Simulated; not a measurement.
This cell of ZnSnO$_{3}$ (space group R-3) is off equilibrium:

```
CELL_PARAMETERS angstrom
      2.62801     1.51728     4.61163
     -2.62801     1.51728     4.61163
      0.00000    -3.03457     4.61163
ATOMIC_POSITIONS crystal
  Zn 0.36422 0.36422 0.36422
  Zn 0.63578 0.63578 0.63578
  Sn 0.14809 0.14809 0.14809
  Sn 0.85191 0.85191 0.85191
  O  0.01538 0.43786 0.77464
  O  0.98462 0.56214 0.22536
  O  0.77464 0.01538 0.43786
  O  0.22536 0.98462 0.56214
  O  0.43786 0.77464 0.01538
  O  0.56214 0.22536 0.98462
```

All values below come from LDA (plane waves to 420 eV, PAW, scalar-relativistic). k mesh 8×8×8 (Γ-centred), Fermi-Dirac smearing 0.05 eV. Compression counts positive. This structure of ZnSnO3 comes from the Materials Project and wasn't matched to a measured cell, so whether it has been observed is unchecked. ZnSnO3 was relaxed with its symmetry unable to fall.

### Question
Predict the force on every atom, in eV/Å.

### Answer
```
atom      Fx      Fy      Fz
----  ------  ------  ------
Zn1    0.000   0.000   0.100
Zn2    0.000   0.000  -0.100
Sn3    0.000   0.000   0.241
Sn4    0.000   0.000  -0.241
O5     0.526   0.813   1.157
O6    -0.526  -0.813  -1.157
O7    -0.967   0.049   1.157
O8     0.967  -0.049  -1.157
O9     0.441  -0.862   1.157
O10   -0.441   0.862  -1.157
```

### Question
What is the stress tensor (GPa)?

### Answer
```
   0.38     0.00     0.00
   0.00     0.38     0.00
   0.00     0.00    -3.19
```
The pressure, a third of the trace, is -0.81 GPa.

(For displaced atoms, the force is minus the slope of the energy, and its curvature is a force constant, which sets phonon frequencies.)
